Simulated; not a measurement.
A scan (energy against volume; even scaling of the relaxed cell, symmetry kept) gave these values. Computed with PBEsol (plane waves to 420 eV, PAW, scalar-relativistic).

| Item | Value |
|---|---|
| Bulk modulus at fixed cell shape B₀ (third-order Birch-Murnaghan fit) | 105 GPa |
| Pressure derivative B₀′ (fit) | 3.8 |
| Equilibrium volume of the fit | 13.10 Å³/atom |

Q: Of these crystals, all scanned alike, which one is it?
A. In₂Ge₂O₇ (space group C2/m)
B. hypothetical BeS (space group P6_422)
C. TiO₂ (anatase)
D. InSb (space group Cmcm)

A: B, hypothetical BeS (space group P6_422). The others have, for the bulk modulus at fixed cell shape: In2Ge2O7 140 GPa, TiO2 202 GPa, InSb 48.5 GPa

All were relaxed with their symmetry unable to fall. BeS was placed on the given prototype; in this space group it isn't among the measured cells at hand, so it is a hypothetical phase, unless it forms under other conditions; the measured ambient cells at hand have space group No. 216. Spin-orbit coupling is left out. The relaxation of BeS began in P3_121 and ended in this group. The relaxation of TiO2 began in C2/c and ended in this group. This structure of InSb comes from the Materials Project and wasn't matched to a measured cell, so whether it has been observed is unchecked; the measured ambient cells at hand have space group No. 216. TiO2 is run without spin polarisation. With the shape held, the modulus is that of even scaling; a crystal free to change shape is softer.

(A scan under strain: stresses follow from slopes of the energy per volume, elastic moduli from its curvatures.)
